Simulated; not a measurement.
LaTaO4 (space group Cmc2_1)

```
LaTaO4
1.0
    1.95803    -7.22927     0.00000
    1.95803     7.22927     0.00000
    0.00000     0.00000     5.55795
La Ta O
2 2 8
Cartesian
  1.95803  -4.75836   0.93240
  1.95803   4.75836   3.71137
  1.95803  -1.24245   1.20349
  1.95803   1.24245   3.98246
  1.95803  -5.97595   4.16519
  1.95803   5.97595   1.38622
  1.95803   0.47030   0.34636
  1.95803  -0.47030   3.12533
  1.95803  -2.89611   2.35542
  1.95803   2.89611   5.13440
  1.95803  -2.39045   5.26222
  1.95803   2.39045   2.48325
```

A phonon eigenvector at Γ is frozen into this cell: atom i moves by Q times the vector below, so Q is the largest atomic displacement, in Å. The cell is held.

| atom | x | y | z |
|---|---|---|---|
| La1 | 0.000 | 0.021 | -0.033 |
| La2 | 0.000 | -0.021 | -0.033 |
| Ta3 | 0.000 | -0.041 | -0.036 |
| Ta4 | 0.000 | 0.041 | -0.036 |
| O5 | 0.000 | -0.379 | -0.264 |
| O6 | 0.000 | 0.379 | -0.264 |
| O7 | 0.000 | -0.170 | 0.199 |
| O8 | 0.000 | 0.170 | 0.199 |
| O9 | 0.000 | 0.208 | 0.978 |
| O10 | 0.000 | -0.208 | 0.978 |
| O11 | 0.000 | 0.521 | -0.226 |
| O12 | 0.000 | -0.521 | -0.226 |

These are LDA (plane waves to 420 eV, PAW, scalar-relativistic) values and carry that method's errors. k mesh 7×7×5 (Γ-centred), Fermi-Dirac smearing 0.05 eV. E stands for the smeared free energy. LaTaO4 is run without spin polarisation. LaTaO4 was relaxed with its symmetry unable to fall. Spin-orbit coupling is left out, though Ta is heavy. ΔE is measured from the undisplaced structure.

| Q (Å) | ΔE (meV/cell) |
|---|---|
| -0.180 | 595 |
| -0.150 | 410 |
| -0.120 | 260 |
| -0.090 | 145 |
| -0.060 | 64 |
| -0.030 | 16 |
| 0.000 | 0 |
| 0.030 | 16 |
| 0.060 | 63 |
| 0.090 | 141 |
| 0.120 | 249 |
| 0.150 | 386 |
| 0.180 | withheld |

**Question.** Fit a polynomial form (powers 2, 3, 4) to the given rows and predict ΔE at Q = 0.180.

**Answer.** Least squares on the 12 given rows: ΔE = (17620)·Q² + (-3477)·Q³ + (3656)·Q⁴, in meV/cell with Q in Å; root-mean-square residual 0.4 meV/cell. At 0.180 the fit gives 554 meV/cell; the calculation gives 554 meV/cell, the same to the digits shown. The quadratic term alone would give 571 meV/cell.

(For displaced atoms, the force is minus the slope of the energy, and its curvature is a force constant, which sets phonon frequencies.)
